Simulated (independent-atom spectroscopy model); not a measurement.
**X-ray reflectivity of CuO / Al / Ru / MgO**

Simulated: specular X-ray reflectivity by Parratt recursion with Névot-Croce roughness and Henke factors; no beam divergence or background; θ is the grazing angle of incidence, not 2θ. Photon energy 6930.3 eV; layers from the top.

```csv
layer,density (g/cm³),thickness (nm),roughness of its top (nm)
CuO,6.01,30.4,0.43
Al,2.61,13.7,0.96
Ru,12.23,10.4,0.17
MgO,3.58,substrate,0.62
```

| θ (°) | log₁₀ R |
| --- | --- |
| 0.07 | 0.00 |
| 0.09 | 0.00 |
| 0.11 | -0.01 |
| 0.13 | -0.01 |
| 0.15 | -0.01 |
| 0.17 | -0.01 |
| 0.19 | -0.01 |
| 0.21 | -0.01 |
| 0.23 | -0.01 |
| 0.25 | -0.02 |
| 0.27 | -0.02 |
| 0.29 | -0.02 |
| 0.31 | -0.03 |
| 0.33 | -0.03 |
| 0.35 | -0.05 |
| 0.37 | -0.06 |
| 0.39 | -0.09 |
| 0.41 | -0.32 |
| 0.43 | -0.53 |
| 0.45 | -0.22 |
| 0.47 | -0.49 |
| 0.49 | -0.66 |
| 0.51 | -0.34 |
| 0.53 | -0.48 |
| 0.55 | -0.81 |
| 0.57 | -0.54 |
| 0.59 | -0.46 |
| 0.61 | -0.65 |
| 0.63 | -1.09 |
| 0.65 | -1.11 |
| 0.67 | -1.03 |
| 0.69 | -1.26 |
| 0.71 | -1.84 |
| 0.73 | -2.67 |
| 0.75 | -3.48 |
| 0.77 | -2.19 |
| 0.79 | -1.72 |
| 0.81 | -1.69 |
| 0.83 | -2.11 |
| 0.85 | -2.38 |
| 0.87 | -1.72 |
| 0.89 | -1.50 |
| 0.91 | -1.61 |
| 0.93 | -1.96 |
| 0.95 | -2.07 |
| 0.97 | -1.79 |
| 0.99 | -1.72 |
| 1.01 | -1.93 |
| 1.03 | -2.50 |
| 1.05 | -3.28 |
| 1.07 | -2.70 |
| 1.09 | -2.55 |
| 1.11 | -2.66 |
| 1.13 | -2.85 |
| 1.15 | -3.17 |
| 1.17 | -4.56 |
| 1.19 | -3.24 |
| 1.21 | -2.61 |
| 1.23 | -2.44 |
| 1.25 | -2.59 |

The reflectivity stays below one half from 0.47° on. Away from its ends the grid shows 9 minima deeper than 0.02 in log₁₀ R, and log₁₀ R is -2.6 at 1.25°.
